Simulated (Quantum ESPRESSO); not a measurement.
## Quadrupole interaction in ScOF

```yaml
crystal:
  lattice:
    - [5.18428, 0.00000, 0.00000]
    - [0.00000, 5.15595, 0.00000]
    - [-0.89897, 0.00000, 5.17202]
  atoms:
    - { symbol: Sc, position: [0.69219, 0.47249, 0.28775] }
    - { symbol: Sc, position: [0.30781, 0.52751, 0.71225] }
    - { symbol: Sc, position: [0.30781, 0.97249, 0.21225] }
    - { symbol: Sc, position: [0.69219, 0.02751, 0.78775] }
    - { symbol: O, position: [0.54410, 0.74629, 0.01216] }
    - { symbol: O, position: [0.45590, 0.25371, 0.98784] }
    - { symbol: O, position: [0.45590, 0.24629, 0.48784] }
    - { symbol: O, position: [0.54410, 0.75371, 0.51216] }
    - { symbol: F, position: [0.94311, 0.32531, 0.65783] }
    - { symbol: F, position: [0.05689, 0.67469, 0.34217] }
    - { symbol: F, position: [0.05689, 0.82531, 0.84217] }
    - { symbol: F, position: [0.94311, 0.17469, 0.15783] }
```
The geometry is a computed Materials Project entry, not a measured one. It is ScOF in P2₁/c; whether this form has been observed was not checked. Stability against distortions was not tested. The run has no spin polarisation.

Computed: field gradients by the PAW reconstruction of the field gradient on a scalar-relativistic PBE ground state (a modified build of Quantum ESPRESSO, JTH datasets), 22.5 Ha, k-mesh 5×5×5 through Γ.

```tsv
site	site symmetry	Vzz (a.u.)	η_Q	∣C_Q∣ (MHz)
Sc (atoms 1, 2, 3, 4)	1	0.210	0.94	10.9 (⁴⁵Sc)
O (atoms 5, 6, 7, 8)	1	0.076	0.48	0.46 (¹⁷O)
F (atoms 9, 10, 11, 12)	1	-0.415	0.96	–
```

Quadrupole moments taken as inputs (sizes, barn, from the tables of PySCF and pymatgen): ⁴⁵Sc 0.22, ¹⁷O 0.0256.

Principal values are ordered |Vxx| ≤ |Vyy| ≤ |Vzz|, η = (Vxx − Vyy)/Vzz, and C_Q = eQVzz/h is given by its size. Cores are frozen. Against all-electron runs on small test molecules, this scheme's |Vzz| missed by −11 % on Sc, −2 to +6 % on O, −6 to +4 % (−29 % in KF) on F. Where η passes 0.9 the sign of Vzz means little. Static lattice: thermal averaging is not included.
